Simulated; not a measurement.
**ε∞ against gap: a fit and a prediction**

The table holds gap and ε∞ of 14 crystals, one entry left out.

Where the numbers come from: ε∞: PBE, linear response, mean over directions (which differ by under 30 %); gap: HSE06, on its own or a semilocal cell. Cells of the HSE06 gaps: its own cell for ZrO2, Si, NaBr, BAs, SrF2, 4H-BeO, GeO2, ZnS, La2O3, LaAlO3, CdS; the r²SCAN cell for CsCl; the PBE cell for SrCdSiS4 (Ama2, oS28); the PBEsol cell for LaScO3.

Started from generated or typed cells, with no claim that the phase is known: 4H-BeO. Runs started from generated or typed cells of the structure named: ZrO2 (for some of its values); Si; BAs; CsCl (for some of its values); ZnS; La2O3 (for some of its values); CdS. Not checked to be the ambient phase: SrCdSiS4 (Ama2, oS28). Over 15 meV/atom above the lowest phase of their formula at hand: ZrO2 (27 meV/atom, r²SCAN). Known as high-temperature phases, here as static cells: ZrO2. Spin–orbit coupling is left out unless named; in separate runs it moves the gap by NaBr −0.17 eV (r²SCAN), BAs −0.07 eV (r²SCAN), CsCl −0.06 eV (r²SCAN); it moves the gap of ZrO2, SrF2, GeO2, SrCdSiS4 (Ama2, oS28), La2O3, LaScO3, CdS by under 0.05 eV; no shift is given for LaAlO3.

| crystal | E_g (eV) | ε∞ |
|---|---|---|
| ZrO2 (P4₂/nmc) | 5.74 | 5.48 |
| Si (diamond type) | 1.14 | 13.0 |
| NaBr (rock salt) | 5.34 | 2.83 |
| BAs (zinc blende) | 1.82 | 9.86 |
| SrF2 (fluorite) | 8.96 | 2.22 |
| 4H-BeO | 9.61 | 3.11 |
| CsCl (CsCl type) | 6.53 | 2.74 |
| GeO2 (rutile) | 3.82 | 4.61 |
| SrCdSiS4 (Ama2, oS28) | 3.74 | ___ |
| ZnS (wurtzite) | 3.35 | 5.88 |
| La2O3 (P-3m1) | 5.28 | 4.77 |
| LaScO3 (Pnma) | 5.89 | 5.00 |
| LaAlO3 (R-3c) | 5.46 | 4.72 |
| CdS (zinc blende) | 2.10 | 6.24 |

Problem. Use the 13 complete rows to fit a straight line of ln(ε∞) on ln(gap), then estimate ε∞ for SrCdSiS4 (Ama2, oS28).

Solution. Logarithms (x, y): ZrO2 (1.747, 1.701); Si (0.131, 2.565); NaBr (1.675, 1.040); BAs (0.599, 2.288); SrF2 (2.193, 0.798); 4H-BeO (2.263, 1.135); CsCl (1.876, 1.008); GeO2 (1.340, 1.528); ZnS (1.209, 1.772); La2O3 (1.664, 1.562); LaScO3 (1.773, 1.609); LaAlO3 (1.697, 1.552); CdS (0.742, 1.831). Means: x̄ = 1.455, ȳ = 1.568. Sums of products about the means: Sxx = 4.78, Sxy = −3.393. Slope k = −3.393/4.78 = −0.710; intercept c = 1.568 − (−0.710) × 1.455 = 2.601; r² = 0.80. For SrCdSiS4 (Ama2, oS28), x = 1.319, so y = 2.601 + (−0.710) × 1.319 = 1.665 and ε∞ = e^(1.665) = 5.29.

Check against the run. The calculation gives 5.04, a factor of 1.05 below the estimate. The fitted rows scatter by a factor of 1.27 (standard error of the fit), so this miss is within the scatter, in the logarithm; the row farthest from the line is NaBr. The usual reason for the trend: the electronic permittivity sums virtual transitions across the gap. The line is a summary of these rows, no law.

ε∞ is the long-wavelength electronic value; dispersion raises indices towards the gap. HSE06 gaps come from coarse meshes and special points. Where several phases of a formula are at hand, those over 0.1 eV/atom above the lowest were not drawn (by r²SCAN where it compared them, else by the largest value; a layered or molecular lowest phase counts only with a dispersion term); other phases could lie lower still. Crystals of Pb, Bi, Tl or Hg, those whose gap spin–orbit coupling moves by over 0.3 eV, and those of Te, I or Sb with no such test at hand were not drawn. The rows are a sample with a lean to familiar crystals, kept because the fitted rows follow a line with r² over 0.75 in the expected sense, which many samples do not; the withheld row is never an end of the range. Limits of the draw: gap 0.2 eV or more above the photon energy; for ε, a gap over 0.5 eV at its level, values under 300, no layered crystals; no unfamiliar magnets, and cubic perovskites only if shown or known to be stable. As a rule kept out of such tables: 4f compounds, open-shell compounds run without a Hubbard term, cells found unstable in the tests at hand, cells close to a higher symmetry, and runs set to a pressure or over 12 % in volume from the crystal's fullest run.
